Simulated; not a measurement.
CaSe:
```
CELL_PARAMETERS angstrom
      4.09786     0.00000     0.00000
      0.00000     4.09786     0.00000
      0.00000     0.00000    33.00000
ATOMIC_POSITIONS crystal
  Ca 0.00000 0.50000 0.45837
  Se 0.50000 0.00000 0.45258
  Se 0.00000 0.50000 0.54742
  Ca 0.50000 0.00000 0.54163
```
The layer is periodic in x and y and isolated along z.

Relaxed with r²SCAN+D4. Special points in fractions of this cell's reciprocal vectors: M (0.500, 0.500, 0.000); Γ (0.000, 0.000, 0.000); X (0.000, 0.500, 0.000).

Problem. List the band energies nearest the valence-band maximum at these points for the unnamed program at the r²SCAN+D4 with spin–orbit coupling level (PAW).

Solution. In eV from the valence-band maximum; about four levels below and three above (degenerate sets whole), none deeper than 8.9 eV; points with the same levels are listed once.

```csv
k,below,above
M,-0.74 -0.74 -0.74 -0.74,3.17 3.17 3.17 3.17
Γ,-0.23 -0.23 0.00 0.00,2.72 2.72 3.53 3.53
X,-0.96 -0.96 -0.96 -0.96,4.55 4.55 4.55 4.55
```

Space group P4/nmm (square). The layer was typed in or built on a layer type; whether it exists free-standing was not checked. The cell was relaxed with r²SCAN+D4 under the symmetry of its start; its stability against distortions is not shown here.

Potentials: the later of the program's two PAW sets.
